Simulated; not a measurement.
BaZrS3:
Space group Pnma (No. 62); a = 7.1291 Å, b = 10.0256 Å, c = 7.0388 Å, α = β = γ = 90.00°

| atom | site | symmetry | x | y | z |
|---|---|---|---|---|---|
| Ba | 4c | .m. | 0.0465 | 0.2500 | 0.0098 |
| Zr | 4b | -1 | 0.0000 | 0.0000 | 0.5000 |
| S | 4c | .m. | 0.0058 | 0.7500 | 0.4372 |
| S | 8d | 1 | 0.2886 | 0.0328 | 0.2885 |

Relaxed with r²SCAN.

Question: Which orbitals make up the states near the band edges in r²SCAN in a plane-wave PAW code?

Answer: Top 1 eV of the valence band: S 3p 92 %. Bottom 1 eV of the conduction band: Zr 4d 81 %, S 3p 13 %, outside the projected shells 6 %. Projections are on Löwdin-orthogonalised atomic valence shells; empty p or d shells of many metals are not among them.

Question: Tabulate the density of states.

Answer: States/eV per cell of 20 atoms, in 0.25 eV bins, energy from the valence-band maximum.

| E (eV) | total | S 3p | Zr 4d | Ba 6s |
|---|---|---|---|---|
| -7.85 | 0.00 | 0.00 | 0.00 | 0.00 |
| -7.60 | 0.00 | 0.00 | 0.00 | 0.00 |
| -7.35 | 0.00 | 0.00 | 0.00 | 0.00 |
| -7.10 | 0.00 | 0.00 | 0.00 | 0.00 |
| -6.85 | 0.00 | 0.00 | 0.00 | 0.00 |
| -6.60 | 0.00 | 0.00 | 0.00 | 0.00 |
| -6.35 | 0.00 | 0.00 | 0.00 | 0.00 |
| -6.10 | 0.00 | 0.00 | 0.00 | 0.00 |
| -5.85 | 0.00 | 0.00 | 0.00 | 0.00 |
| -5.60 | 0.00 | 0.00 | 0.00 | 0.00 |
| -5.35 | 0.00 | 0.00 | 0.00 | 0.00 |
| -5.10 | 0.00 | 0.00 | 0.00 | 0.00 |
| -4.85 | 0.00 | 0.00 | 0.00 | 0.00 |
| -4.60 | 0.00 | 0.00 | 0.00 | 0.00 |
| -4.35 | 0.41 | 0.31 | 0.00 | 0.00 |
| -4.10 | 4.09 | 2.97 | 0.30 | 0.00 |
| -3.85 | 11.97 | 8.41 | 1.74 | 0.07 |
| -3.60 | 8.55 | 6.06 | 1.43 | 0.14 |
| -3.35 | 14.47 | 9.59 | 3.96 | 0.39 |
| -3.10 | 22.44 | 15.37 | 5.78 | 0.52 |
| -2.85 | 20.56 | 15.36 | 3.95 | 0.33 |
| -2.60 | 29.69 | 24.04 | 4.07 | 0.19 |
| -2.35 | 25.91 | 20.87 | 3.70 | 0.16 |
| -2.10 | 13.89 | 10.56 | 2.65 | 0.09 |
| -1.85 | 11.92 | 9.31 | 2.03 | 0.06 |
| -1.60 | 13.01 | 10.67 | 1.59 | 0.11 |
| -1.35 | 12.69 | 10.84 | 1.01 | 0.16 |
| -1.10 | 15.57 | 13.78 | 0.97 | 0.11 |
| -0.85 | 22.55 | 20.27 | 1.21 | 0.10 |
| -0.60 | 25.59 | 23.24 | 1.21 | 0.09 |
| -0.35 | 20.47 | 19.07 | 0.56 | 0.07 |
| -0.10 | 14.22 | 13.48 | 0.18 | 0.05 |
| 0.15 | 0.00 | 0.00 | 0.00 | 0.00 |
| 0.40 | 0.00 | 0.00 | 0.00 | 0.00 |
| 0.65 | 0.00 | 0.00 | 0.00 | 0.00 |
| 0.90 | 0.00 | 0.00 | 0.00 | 0.00 |
| 1.15 | 0.00 | 0.00 | 0.00 | 0.00 |
| 1.40 | 0.22 | 0.01 | 0.20 | 0.00 |
| 1.65 | 3.35 | 0.25 | 2.90 | 0.00 |
| 1.90 | 4.94 | 0.56 | 4.06 | 0.01 |
| 2.15 | 7.41 | 1.07 | 5.81 | 0.02 |
| 2.40 | 7.40 | 1.18 | 5.62 | 0.04 |
| 2.65 | 9.44 | 1.68 | 6.91 | 0.07 |
| 2.90 | 18.09 | 3.00 | 13.01 | 0.18 |
| 3.15 | 19.35 | 3.18 | 13.69 | 0.25 |
| 3.40 | 16.85 | 3.22 | 11.62 | 0.30 |
| 3.65 | 8.33 | 1.61 | 5.65 | 0.20 |
| 3.90 | 0.62 | 0.12 | 0.41 | 0.02 |
| 4.15 | 2.97 | 0.39 | 1.36 | 0.04 |
| 4.40 | 14.94 | 2.12 | 8.22 | 0.20 |
| 4.65 | 10.17 | 1.37 | 4.59 | 0.11 |
| 4.90 | 7.93 | 0.67 | 1.99 | 0.23 |
| 5.15 | 13.69 | 1.15 | 3.03 | 0.34 |
| 5.40 | 16.63 | 0.93 | 2.09 | 0.76 |
| 5.65 | 22.38 | 1.35 | 2.62 | 1.40 |
| 5.90 | 22.63 | 1.37 | 2.34 | 1.27 |
| 6.15 | 21.88 | 1.26 | 1.96 | 0.95 |

Symmetry was held in the r²SCAN relaxation. No spin polarisation was allowed. Spin–orbit coupling is left out wherever it is not named.

Potentials: the later of the program's two PAW sets.
